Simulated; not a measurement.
Input for the program (plane-wave DFT, PAW):

```yaml
crystal:
  lattice:
    - [0.0, 3.8829456436, 3.8829456436]
    - [3.8829456436, 0.0, 3.8829456436]
    - [3.8829456436, 3.8829456436, 0.0]
  atoms:
    - { symbol: Ge, position: [0.0, 0.0, 0.0] }
    - { symbol: Bi, position: [0.25, 0.25, 0.25] }
    - { symbol: Bi, position: [0.75, 0.75, 0.75] }
    - { symbol: Bi, position: [0.5, 0.5, 0.5] }
basis:
  ecutwfc: 500
kpoints:
  mp_grid: { grid: [10, 10, 10] }
hamiltonian:
  xc: r2scan
scf:
  occupations: { method: gaussian, width: 0.1 }
output:
  forces: true
  stress: true
  eigenvalues: true
```

Launched with
```bash
dft run input.yaml --threads 1 --pin off --max-ram 1331MiB --backend cpu --events-out ev --progress --plain --runs-dir out
```

Theory: DFT r2SCAN, scalar-relativistic, plane waves, PAW.

From the run's log, abridged (final results; tables in files aren't shown):

```
SCF 1 converged in 7 iterations: F = -41534.526002 eV  dr2 = 1.31e-8
SCF converged after 7 iterations
Free energy (F): -41534.526002 eV
Harris-Foulkes:  -41534.526002 eV  (|F-HF|=4.31e-9)
Internal energy: -41534.509944 eV  (E = F + TS)
E sigma→0 (E₀):  -41534.517973 eV
Entropy (-TS):   -0.016059 eV (-4.015 meV/atom)
Fermi energy:    10.789065 eV
--- Per-component energies (eV) ---
  E_band       = -433.632223
  E_kinetic    = 1010.124187
  E_local      = -6530.509221  (includes V_loc(G=0)·N_el)
  E_nonlocal   = 2099.101861
  E_hartree    = 2344.956919
  E_xc         = -489.602186
  E_vxc        = -535.021680  (∫ρ·V_xc dr)
  E_paw        = -34095.173950  (= ΣΔE_a)
  E_vpaw       = -1203.844220  (= ΣTr[D̂ρ^β])
  E_aug_tail   = -0.000829  (compensation charges beyond the density's cutoff)
  E_vtau       = 36.605717  (kinetic-family band-sum trace: ∫τ·v_τ [+ j·A + Jᵃ·Aᵃ] dr)
  E_ewald      = -5874.947601
  E_core_change = 1.540876  (= ΣΔE_core)
  E_smearing   = -0.016059  (= −TS)
--- Forces (eV/Å), atoms counted from 1 ---
  atom   1  Ge     0.00000000     0.00000000     0.00000000
  atom   2  Bi     0.00000000     0.00000000     0.00000000
  atom   3  Bi     0.00000000     0.00000000     0.00000000
  atom   4  Bi     0.00000000     0.00000000     0.00000000
--- Stress (GPa, compression-positive) ---
       -1.474237       0.000000       0.000000
        0.000000      -1.474237       0.000000
        0.000000       0.000000      -1.474237
  P = ⅓ Tr σ = -1.4742 GPa (-14.742 kbar)
--- Band table (eV; the first three rows and the last of 47) ---
  k-point 0: bands = ["-14.5163", "-14.5163", "-14.5163", "-14.5136", "-14.5136", "-12.9517", "-12.9517", "-12.9517", "-12.9365", "-12.9365", "-12.8477", "-12.8477", "-12.8477", "-12.8052", "-12.8052", "-12.7817", "-12.7817", "-12.7532", "-12.7532", "-12.7532", "-2.9826", "0.8191", "1.6905", "4.2284", "8.5503", "8.5503", "8.5503", "8.7232", "8.7232", "8.7232", "9.4870", "9.4870", "9.4870", "15.1381", "15.1381", "16.7037"]
  k-point 1: bands = ["-14.5164", "-14.5164", "-14.5163", "-14.5135", "-14.5135", "-12.9539", "-12.9539", "-12.9526", "-12.9337", "-12.9337", "-12.8459", "-12.8459", "-12.8424", "-12.8058", "-12.8058", "-12.7841", "-12.7841", "-12.7580", "-12.7523", "-12.7523", "-2.9102", "0.7568", "1.6021", "4.0956", "7.8043", "8.1708", "8.1708", "9.0233", "9.0233", "9.5503", "9.5858", "9.5858", "10.1705", "15.4080", "15.4080", "15.9555"]
  k-point 2: bands = ["-14.5164", "-14.5164", "-14.5163", "-14.5135", "-14.5135", "-12.9597", "-12.9597", "-12.9530", "-12.9259", "-12.9259", "-12.8413", "-12.8413", "-12.8309", "-12.8078", "-12.8078", "-12.7903", "-12.7903", "-12.7701", "-12.7503", "-12.7503", "-2.6954", "0.5485", "1.3745", "3.7740", "7.5167", "7.8380", "7.8380", "8.8501", "8.8501", "10.2160", "10.2160", "10.5140", "11.6642", "14.4104", "16.0773", "16.0773"]
  k-point 46: bands = ["-14.5165", "-14.5164", "-14.5164", "-14.5133", "-14.5132", "-12.9786", "-12.9651", "-12.9480", "-12.9041", "-12.8870", "-12.8488", "-12.8393", "-12.8323", "-12.8174", "-12.8165", "-12.8054", "-12.7965", "-12.7772", "-12.7556", "-12.7314", "-0.5895", "-0.5870", "-0.2822", "2.1742", "7.0164", "7.1055", "8.2866", "8.4077", "12.2910", "12.3953", "12.5826", "12.6140", "13.5485", "13.5698", "14.2107", "14.2375"]
```

The run converged.

Spin–orbit coupling is left out, which can shift energies with elements as heavy as these.

Timing: the r2SCAN single point behind this (4 atoms in its input) needed 11 s of wall time on one thread (processor not recorded). The program was a development build.
